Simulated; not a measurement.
SnS2 (CdI2 type)

```xyz
3
Lattice="3.6607 0.0000 0.0000 -1.8303 3.1703 0.0000 0.0000 0.0000 5.9652" Properties=species:S:1:pos:R:3 pbc="T T T"
Sn     0.0000     0.0000     0.0000
S      0.0000     2.1135     1.4645
S      1.8303     1.0568     4.5006
```

Equation-of-state scan: isotropic scaling of the cell above, V₀ being its volume. The atoms relax within the cell's symmetry.

These are r2SCAN+rVV10 (plane waves to 500 eV, PAW, scalar-relativistic) values and carry that method's errors. k mesh 11×11×6 (Γ-centred), Fermi-Dirac smearing 0.05 eV. The energy includes the smearing's −TS. With the shape held, the modulus is that of even scaling; a crystal free to change shape is softer. SnS2 was relaxed with its symmetry unable to fall. ΔE is measured from the relaxed starting cell.

```tsv
V (Å³/atom)	ΔE (meV/atom)
21.691	13.5
22.037	7.4
22.384	3.2
22.730	0.8
23.076	0.0
23.422	0.7
23.768	2.8
24.114	6.2
24.460	10.7
```

What bulk modulus at fixed cell shape B₀ follows from a third-order Birch-Murnaghan fit?

46.2 GPa.

What is the fitted pressure derivative B₀′?

4.7.

(A scan under strain: stresses follow from slopes of the energy per volume, elastic moduli from its curvatures.)
